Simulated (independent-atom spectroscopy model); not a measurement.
Zr₃Pb: electron backscattering and penetration

Material: Zr₃Pb, density 8.618 g/cm³ (from a DFT-relaxed cell). Monte Carlo simulation with 6000 electron tracks, free-atom Dirac elastic cross sections and the Joy-Luo stopping power; no straggling, secondaries or channelling.

Beam tilt 45° from the normal.

```
beam (keV)  backscatter coefficient  mean exit energy / beam energy  depth holding 99 % of tracks (nm)  median deposition depth (nm)  radius holding 90 % of exits (nm)
         2                     0.47                            0.73                                 37                           8.7                                 19
         3                     0.49                            0.74                                 61                            15                                 34
        50                     0.52                            0.79                               4600                          1300                               2600
```

Run: 1.9 s of CPU time on 1 thread of Intel(R) Xeon(R) Processor @ 2.60GHz (shared host), peak memory 0.87 GiB.
